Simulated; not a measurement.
The relaxed structure here is a generated cell of CdAu: the first start was made by a random draw of sites in a space group, and the end was not matched to a known phase here, so it may be hypothetical.

One stationary structure of CdAu. Method: PBEsol (plane waves to 420 eV, PAW, scalar-relativistic).

```cif
data_Au4Cd4
_chemical_formula_sum 'Au4 Cd4'
_space_group_name_H-M_alt 'P 1'
_space_group_IT_number 1
_cell_length_a 4.51161
_cell_length_b 4.51161
_cell_length_c 11.33068
_cell_angle_alpha 90.000
_cell_angle_beta 90.000
_cell_angle_gamma 120.000
loop_
_space_group_symop_operation_xyz
  'x, y, z'
loop_
_atom_site_label
_atom_site_type_symbol
_atom_site_fract_x
_atom_site_fract_y
_atom_site_fract_z
_atom_site_occupancy
Au1 Au 0.33333 0.66667 0.47154 1
Au2 Au 0.66667 0.33333 0.97154 1
Au3 Au 0.66667 0.33333 0.52846 1
Au4 Au 0.33333 0.66667 0.02846 1
Cd1 Cd 0.00000 0.00000 0.87022 1
Cd2 Cd 0.00000 0.00000 0.37022 1
Cd3 Cd 0.00000 0.00000 0.12978 1
Cd4 Cd 0.00000 0.00000 0.62978 1
```

Determine the symmetry and give the standard cell with its independent sites.

Space group P6₃/mmc (No. 194); a = 4.5116 Å, b = 4.5116 Å, c = 11.3307 Å, α = 90.00°, β = 90.00°, γ = 120.00°

| atom | site | symmetry | x | y | z |
|---|---|---|---|---|---|
| Au | 4f | 3m. | 0.3333 | 0.6667 | 0.0285 |
| Cd | 4e | 3m. | 0.0000 | 0.0000 | 0.1298 |

Give the shortest distances between elements (the closest pairs, up to four, under 3.6 Å).

Au–Au 2.68 Å; Cd–Cd 2.72 Å; Au–Cd 2.85 Å.

The volume per atom comes out as 24.97 Å³, the band gap comes out as zero (metallic) and the density of states at the Fermi level is about 0.41 states/eV/atom (0.05 eV Fermi–Dirac broadening, 12×12×4 k-mesh).

No spin polarisation in the result.

The run could not lose the symmetry of its start, so the end can be a saddle point.
